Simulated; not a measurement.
**Is this Hf3B2 stable against decomposition?**

Method: DFT PBE, scalar-relativistic, plane waves, PAW. All cells share a 420 eV cutoff and Γ-centred k meshes spaced at most about 0.3 Å⁻¹ (about 0.25 or finer for metals, 2π included). No spin polarisation.

Energies over the elements count from the elements' standard structures at the same level, with no fitted energy shifts.

Temperature and zero-point effects are left out. Spin–orbit coupling, which can matter for Hf, is left out.

The competitors are the elements and 4 reference phases of this chemical system (from databases or known types: HfB, HfB12, HfB2, HfB3), relaxed at the same level; other known phases may be missing.

The candidate was reached from: Tl2F3 type (Pm-3m) distorted into a subgroup, changed on relaxing.

```yaml
crystal:
  lattice:
    - [4.43276, 0.00000, 0.00000]
    - [0.00000, 4.43276, 0.00000]
    - [0.00000, 0.00000, 4.43276]
  atoms:
    - { symbol: Hf, position: [0.00000, 0.50000, 0.00000] }
    - { symbol: Hf, position: [0.00000, 0.00000, 0.50000] }
    - { symbol: Hf, position: [0.50000, 0.00000, 0.00000] }
    - { symbol: B, position: [0.50000, 0.50000, 0.50000] }
    - { symbol: B, position: [0.00000, 0.00000, 0.00000] }
```

Question: Is it stable, and against what?

Answer: Not stable. Its formation energy is 0.294 eV/atom. The lowest competing mixture at this composition is this:

```
phase       space group   source  share of atoms  ΔE_f (eV/atom)
   Hf                 -  element          0.4000         -0.0012
 HfB2  P6/mmm (No. 191)      COD          0.6000          -1.008
```

The lowest database cell of Hf (-0.0012) lies slightly below the reference, hence the non-zero entry.

The mixture lies at -0.605 eV/atom, and the candidate lies 0.90 eV/atom above it. The candidate matches no cell in the subsets of the Crystallography Open Database and the Materials Project at hand. The margin is far too high for a likely synthesis.
